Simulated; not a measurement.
AgI (wurtzite, P6_3mc) at seven volumes, plane-wave PAW PBE, shape and atoms relaxed at each. One pressure is withheld.

```
V (Å³/atom)  P (GPa)  gap on the k-mesh (eV)
-----------  -------  ----------------------
33.145             ?                    1.37
34.238          1.89                    1.37
35.330          0.86                    1.37
36.423          0.00                    1.37
37.516         -0.71                    1.37
38.608         -1.29                    1.37
39.701         -1.78                    1.37
```

Q: Fit the shown pressures and predict the withheld one.

A: P = (3/2)B₀(x^(7/2) − x^(5/2))[1 + (3/4)(B′ − 4)(x − 1)] with x = (V₀/V)^(2/3). Least squares on the six rows gives V₀ = 36.425 Å³/atom, B₀ = 25.9 GPa, B′ = 5.28. At V = 33.145, x = 1.0649 and P = 3.14 GPa. The run itself gave 3.14 GPa.

Symmetry was held in the PBE relaxation. No spin polarisation was allowed. Spin–orbit coupling is left out wherever it is not named.

Potentials: the earlier of the program's two PAW sets.
